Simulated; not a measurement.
A: K$_{2}$NiO$_{2}$ (space group I4/mmm), a = b = 3.917 Å, c = 12.617 Å, α = β = γ = 90.00°
B: CoPdO2 (delafossite type, space group R-3m), a = 2.815 Å, b = 2.815 Å, c = 17.632 Å, α = 90.00°, β = 90.00°, γ = 120.00°
C: SiO2 (space group P6_222), a = b = 5.080 Å, c = 5.559 Å, α = β = 90.00°, γ = 120.00°
D: NbP (NbAs type, space group I4_1md), a = b = 3.320 Å, c = 11.288 Å, α = β = γ = 90.00°

Scan: energy against volume (even scaling of the relaxed cell, symmetry kept). All come from one method, each on a k mesh of its own. All were relaxed with their symmetry unable to fall. SiO2 is β-quartz, the high-temperature form, here static and held at its ideal symmetry, so that its tetrahedra can't tilt towards α-quartz. At this level the bands of NbP touch or barely overlap. CoPdO2 is run without spin polarisation and with no Hubbard U. CoPdO2 was placed on the delafossite prototype, the structure in which this compound (usually written PdCoO2) is known. K2NiO2 is run spin-polarised and with no Hubbard U. NbP is run without spin polarisation. NbP was placed on the NbAs prototype, the structure in which this compound is known. Relaxed K2NiO2 ends ferromagnetic. Other magnetic orders were not checked, so this need not be the ground state. (This holds for the magnetic or f-shell members.)

### Question
Order them by bulk modulus at fixed cell shape (fitted) (lowest first) at the level PBEsol (plane waves to 420 eV, PAW, scalar-relativistic).

### Answer
A (32.8 GPa), C (135 GPa), D (205 GPa), B (238 GPa)

The value for C belongs to the held symmetry: real quartz is much softer, since its tetrahedra tilt under pressure.

(Under strain, the slope of the energy per volume gives the stress and its curvature an elastic modulus.)
